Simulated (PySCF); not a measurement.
A molecule has these computed properties:

| Property | Result |
|---|---|
| highest occupied level (ωB97X/def2-TZVPD, PySCF; gas phase, geometry r2SCAN-D4/def2-TZVPD) | -11.04 eV |
| orbital gap (B3LYP/def2-TZVPD, PySCF; gas phase, geometry PBE0-D3(BJ)/def2-TZVPD) | 6.28 eV |
| highest occupied level (PBE/def2-TZVPD, PySCF; gas phase, geometry PBE0-D3(BJ)/def2-TZVPD) | -7.34 eV |
| dipole moment (ωB97X/def2-TZVPD, PySCF; gas phase, geometry r2SCAN-D4/def2-TZVPD) | 0.00 D |
| highest occupied level (B3LYP/def2-TZVPD, PySCF; gas phase, geometry PBE0-D3(BJ)/def2-TZVPD) | -8.41 eV |
| orbital gap (ωB97X/def2-TZVPD, PySCF; gas phase, geometry r2SCAN-D4/def2-TZVPD) | 11.15 eV |
| dipole moment (PBE/def2-TZVPD, PySCF; gas phase, geometry PBE0-D3(BJ)/def2-TZVPD) | 0.00 D |
| highest occupied level (CAM-B3LYP/def2-TZVPD, PySCF; gas phase, geometry PBE0-D3(BJ)/def2-TZVPD) | -10.00 eV |
| orbital gap (PBE0/def2-TZVPD, PySCF; gas phase, geometry r2SCAN-D4/def2-TZVPD) | 6.78 eV |

Question: Identify it.
A) H3Ga (SMILES [GaH3])
B) H2Ga+ (SMILES [GaH2+])
C) HGa (SMILES [GaH])
D) GaO (SMILES [O]=[Ga], multiplicity 2)

Answer: A, H3Ga (SMILES [GaH3]). The others differ: H2Ga+ (SMILES [GaH2+]) has highest occupied level -15.40 eV (PBE/def2-TZVPD, PySCF; gas phase, geometry B3LYP-D3(BJ)/def2-TZVPD) and highest occupied level -16.45 eV (B3LYP/def2-TZVPD, PySCF; gas phase, geometry B3LYP-D3(BJ)/def2-TZVPD); HGa (SMILES [GaH]) has dipole moment 0.46 D (PBE/def2-TZVPD, PySCF) and orbital gap 4.23 eV (PBE0/def2-TZVPD, PySCF; gas phase, geometry PBE0-D3(BJ)/def2-TZVPD); GaO (SMILES [O]=[Ga], multiplicity 2) has dipole moment 3.70 D (PBE/def2-TZVPD, PySCF) and dipole moment 3.69 D (ωB97X/def2-TZVPD, PySCF; gas phase, geometry PBE0-D3(BJ)/def2-TZVPD).
